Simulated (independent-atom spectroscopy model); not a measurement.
# HfAlNi: calculated X-ray and electron spectroscopy data

Density 9.524 g/cm³ (from a DFT-relaxed cell); formula mass 264 g/mol; mass fractions Hf 67.6 %, Al 10.2 %, Ni 22.2 %.

**X-ray fluorescence.** Calculated with the Sherman equation for a thick sample under monochromatic light: primary fluorescence only, ideal detector. Only a fixed set of main lines is modelled (Kα, Kβ; from Sc Lℓ, Lη, Lα, Lβ1-4,6,15, Lγ1-3; from Gd Mα and Mβ, which are rough), and Siegbahn partners within 80 eV are merged at their weighted mean. Lines under 1 keV or 0.3 % are left out.

Conditions: 30 keV photons, incidence 45°, take-off 45° from the surface.

| energy (keV) | assignment | relative intensity | depth (μm) |
| --- | --- | --- | --- |
| 1.645 | Hf Mα1,2 | 1.4 | 0.38 |
| 1.699 | Hf Mβ | 0.32 | 0.27 |
| 6.960 | Hf Lℓ | 3.4 | 3.9 |
| 7.472 | Ni Kα1,2 | 63.0 | 4.6 |
| 7.893 | Hf Lα1,2 | 100.0 | 5.2 |
| 8.139 | Hf Lη | 1.8 | 5.6 |
| 8.265 | Ni Kβ1,3 | 10.7 | 5.8 |
| 8.905 | Hf Lβ4 | 14.3 | 4.5 |
| 9.023 | Hf Lβ6 | 0.97 | 4.7 |
| 9.023 | Hf Lβ1 | 59.3 | 4.7 |
| 9.163 | Hf Lβ3 | 19.7 | 4.8 |
| 9.346 | Hf Lβ2,15 | 16.9 | 5.1 |
| 10.516 | Hf Lγ1 | 8.8 | 3.8 |
| 10.866 | Hf Lγ2,3 | 5.9 | 3.3 |

The depth is the 1/e sampling depth of each line in this geometry.

**Photoelectron survey.** Simulated without chemical shifts from Dirac-Slater cross sections, dipole angular factors and TPP-2M paths; analyser transmission is flat. The TPP-2M gap parameter is set to 0, which shortens the paths if the solid is an insulator. Listed are full shells bound by more than 14 eV, with kinetic energy above 150 eV and area above 1 % of the strongest (a doublet is listed only if both partners pass the cuts on binding and kinetic energy, and then whole if its stronger partner passes 1 %); Auger lines and the 2s levels of N, O and F are left out, and shallow levels are bands in real solids.

Conditions: photon energy 1253.6 eV, 54.7° between source and analyser.

```csv
binding energy (eV),assignment,relative intensity
14.2,Hf 4f7/2,67.4
15.9,Hf 4f5/2,53.0
29.9,Hf 5p3/2,8.5
38.0,Hf 5p1/2,3.8
64.2,Hf 5s,4.1
66.2,Ni 3p3/2,20.0
68.0,Ni 3p1/2,10.3
72.6,Al 2p,8.4
110.8,Ni 3s,10.9
117.8,Al 2s,9.8
211.5,Hf 4d5/2,100.0
220.0,Hf 4d3/2,67.9
380.7,Hf 4p3/2,46.0
438.2,Hf 4p1/2,17.4
538.0,Hf 4s,14.3
852.7,Ni 2p3/2,93.3
870.0,Ni 2p1/2,46.7
1008.6,Ni 2s,21.6
```

**Electron mean free paths.** Calculated: TPP-2M for λ, Dirac partial waves of free atoms for elastic scattering, and the effective attenuation length L = λ(1 − 0.738 ω), ω being the single-scattering albedo. The TPP-2M gap parameter is set to 0, which shortens the paths if the solid is an insulator. Both formulas are extrapolated above 2 keV.

TPP-2M valence count per formula unit: 17; free-electron plasmon energy 22.5 eV.

| energy (eV) | inelastic λ (nm) | elastic (nm) | transport (nm) | albedo | attenuation length (nm) |
| --- | --- | --- | --- | --- | --- |
| 200 | 0.604 | 0.319 | 1.27 | 0.322 | 0.460 |
| 464 | 0.990 | 0.517 | 2.12 | 0.319 | 0.757 |
| 500 | 1.04 | 0.540 | 2.21 | 0.320 | 0.795 |
| 700 | 1.31 | 0.651 | 2.92 | 0.310 | 1.01 |
| 2000 | 2.90 | 1.18 | 9.22 | 0.239 | 2.39 |
| 3070 | 4.08 | 1.53 | 16.1 | 0.202 | 3.47 |
| 5000 | 6.07 | 2.08 | 31.5 | 0.162 | 5.34 |
| 10000 | 10.8 | 3.26 | 86.5 | 0.111 | 9.93 |

**Photon attenuation.** Calculated by the mixture rule from the Elam, Ravel and Sieber tables (narrow beam).

```
hν (keV)  μ/ρ (cm²/g)  half-value layer (mm)  photo (%)  coherent (%)  incoherent (%)
     3.3         1134               0.000642       99.4           0.6             0.0
      10        204.6                0.00356       98.4           1.6             0.0
      20        48.64                 0.0150       96.8           3.0             0.2
      30        16.59                 0.0439       94.2           5.2             0.6
    64.3        2.243                  0.325       82.9          11.9             5.1
    98.1        3.068                  0.237       92.0           4.3             3.7
   140.5        1.245                  0.584       85.7           5.6             8.6
     150        1.061                  0.686       84.1           5.9            10.0
     200       0.5435                   1.34       74.9           6.8            18.3
     356       0.1836                   3.96       47.6           6.9            45.4
```
